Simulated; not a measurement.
An input and the part of its output that reports the observables at the nuclei.

The cell is a Materials Project structure (computed, not necessarily an observed phase).

```yaml
crystal:
  lattice:
    - [5.84851, 0.0, 0.0]
    - [0.0, 10.027016, 0.0]
    - [0.0, 0.0, 3.533024]
  atoms:
    - { symbol: Ca, position: [0.061417, 0.678509, 0.5] }
    - { symbol: Ca, position: [0.438583, 0.178509, 0.5] }
    - { symbol: Ca, position: [0.561417, 0.821491, 0.5] }
    - { symbol: Ca, position: [0.938583, 0.321491, 0.5] }
    - { symbol: Ce, position: [0.0, 0.0, 0.0] }
    - { symbol: Ce, position: [0.5, 0.5, 0.0] }
    - { symbol: O, position: [0.152502, 0.201653, 0.0] }
    - { symbol: O, position: [0.24032, 0.95927, 0.5] }
    - { symbol: O, position: [0.25968, 0.45927, 0.5] }
    - { symbol: O, position: [0.347498, 0.701653, 0.0] }
    - { symbol: O, position: [0.652502, 0.298347, 0.0] }
    - { symbol: O, position: [0.74032, 0.54073, 0.5] }
    - { symbol: O, position: [0.75968, 0.04073, 0.5] }
    - { symbol: O, position: [0.847498, 0.798347, 0.0] }
kpoints:
  mp_grid: { grid: [4, 2, 6] }
scf:
  occupations: { method: fermi_dirac, width: 0.02 }
hamiltonian:
  xc: r2scan
  pseudopotentials: { kind: paw }
output:
  forces: true
  stress: true
  populations: true
  efg:
    quadrupole_moments_barn: { Ca: -0.0408, O: -0.02558 }
    contact_densities: true
```

```sh
dft run input.yaml --threads 1 --pin off --max-ram 2560MiB --backend cpu --events-out ev --progress --plain --runs-dir out
```

Of the output, the block on the nuclei alone is shown; the set-up, the SCF iterations, energies, forces and stress are cut. One atom of each set with nearly equal values is shown.

```
--- PAW observables at the nuclei: V_zz in 10²¹ V/m², potentials from the cell's mean, atoms counted from 1 ---
  atom   1  Ca V_zz =    -1.767043   η = 0.8795   by run symmetry: allowed   C_q = +1.7433 MHz
            electrostatic potential = -2216.985320 V   contact ρ = 41203.471742 e/Å³
  atom   5  Ce V_zz =   +19.563429   η = 0.0456   by run symmetry: allowed
            electrostatic potential = -10129.837928 V   contact ρ = 2442088.504297 e/Å³
  atom   7  O  V_zz =    -1.201178   η = 0.5451   by run symmetry: allowed   C_q = +0.7430 MHz
            electrostatic potential = -625.607634 V   contact ρ = 2152.653945 e/Å³
  atom   8  O  V_zz =    +0.969157   η = 0.2227   by run symmetry: allowed   C_q = -0.5994 MHz
            electrostatic potential = -625.425177 V   contact ρ = 2152.991961 e/Å³
```

Hardware: 1 thread of Arm Neoverse V2 (aarch64; 24 cores open to the job, memory cap 2.5 GiB, no GPU), a shared host with a load of 0.3 a core. Wall time 2.8 min, CPU time 2.8 min, peak memory 0.92 GiB.

Without spin–orbit coupling the gradients at and beside Ce can be off by some per cent, at some sites by more.
